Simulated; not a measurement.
## Property card for AlZr₄S₈

AlZr4S8:
```
AlZr4S8
1.0
    7.06756     0.00000     0.00000
   -3.53378     6.12068     0.00000
    0.00000     0.00000     5.85209
S Zr Al
8 4 1
Direct
  0.33398   0.16699   0.72661
  0.33333   0.66667   0.74415
  0.83301   0.16699   0.72661
  0.83301   0.66602   0.72661
  0.16699   0.33398   0.27339
  0.16699   0.83301   0.27339
  0.66667   0.33333   0.25585
  0.66602   0.83301   0.27339
  0.00000   0.00000   0.00000
  0.00000   0.50000   0.00000
  0.50000   0.00000   0.00000
  0.50000   0.50000   0.00000
  0.00000   0.00000   0.50000
```

Space group P-3m1 (No. 164); conventional cell a = b = 7.0676 Å, c = 5.8521 Å, α = β = 90.00°, γ = 120.00°.

Method: plane-wave PAW PBE+D3(BJ). Geometry: relaxed at this level of theory. Other levels are named where they apply.

**Cell and energy**

```
Quantity                                                       Value
-----------------------------------------------------  -------------
Volume per atom                                             19.47 Å³
Density                                                   4.25 g/cm³
Formation energy from the elements (no fitted shifts)  -1.53 eV/atom
```

**Electronic structure**

```
Quantity                                                                     Value
------------------------------------  --------------------------------------------
Electronic character                                             metallic (no gap)
Density of states at the Fermi level  0.40 states/eV per atom (mean over ±0.08 eV)
Gap with spin–orbit coupling                                       none (metallic)
```

**Mechanics**

```
Quantity                               Value
----------------------------------  --------
Bulk modulus (Birch–Murnaghan fit)  68.9 GPa
Pressure derivative B′                   5.0
```

**Phonons**

```
Item                                           Result
-----------------------------  ----------------------
Highest zone-centre frequency               376 cm^-1
Zone-centre stability          no imaginary mode at Γ
```

**Charges**

```
Item                                                     Value
-------------  -----------------------------------------------
Bader charges  S -1.25 to -1.06, Zr +1.75 to +1.88, Al +2.22 e
```

The cell is a constructed one: a structure type filled with these elements; neither database checked (COD, Materials Project) lists it. Whether it is the stable phase at ambient conditions was not checked. The cell was relaxed with PBE+D3(BJ) under the symmetry of its start. The run is not spin-polarised. With an odd number of electrons in the cell and no spin polarisation, the count alone makes it a metal. As this level gives no gap, phonon frequencies hold no LO–TO term and depend on the k-mesh and smearing (Fermi–Dirac, 0.1 eV here). The references are the lowest solids computed at this level, not always the standard phases. Scalar-relativistic: spin–orbit coupling is off unless named, which matters more the heavier the elements.

Potentials: the later of the program's two PAW sets.
